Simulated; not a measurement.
Be2CdS2 and its competing phases

Computed with DFT PBE, scalar-relativistic, plane waves, PAW. All cells share a 420 eV cutoff and Γ-centred k meshes spaced at most about 0.3 Å⁻¹ (about 0.25 or finer for metals, 2π included). No spin polarisation.

The zero of energy is the elements' standard structures at the same level; no fitted shifts are applied.

These are static total energies at zero pressure. No dispersion correction is applied, so the spacing and binding between layers, chains or molecules are poorly described (Be2CdS2 C2/m). The reference form of S is held partly by dispersion forces, which this level lacks.

The competitors are the elements and 4 reference phases of this chemical system (from databases or known types: BeS, Cd2S, CdS, CdS2), relaxed at the same level; other known phases may be missing.

The candidate was reached from: Li2CuO2 type (C2/m).

```
CELL_PARAMETERS angstrom
2.98799 -1.72501 0.00000
2.98799 1.72501 0.00000
-1.32158 0.00000 10.26689
ATOMIC_POSITIONS crystal
Be 0.18382 0.18382 0.57739
Be 0.81618 0.81618 0.42261
Cd 0.50000 0.50000 0.00000
S 0.13623 0.13623 0.36287
S 0.86377 0.86377 0.63713
```

The lowest competing mixture at this composition:

```
phase      space group   source  share of atoms  ΔE_f (eV/atom)
   Cd                -  element          0.2000         -0.0060
  BeS  F-43m (No. 216)      COD          0.8000          -1.070
```

The lowest database cell of Cd (-0.0060) lies slightly below the reference, hence the non-zero entry.

Q: What are the hull's energy here, the candidate's formation energy and its margin?

A: The hull lies at -0.857 eV/atom, the weighted sum of the last column. The candidate has -0.688 eV/atom, which is 169 meV/atom above it. The candidate matches no cell in the subsets of the Crystallography Open Database and the Materials Project at hand. It is metastable at best. Whether it is a true minimum wasn't tested by phonons.
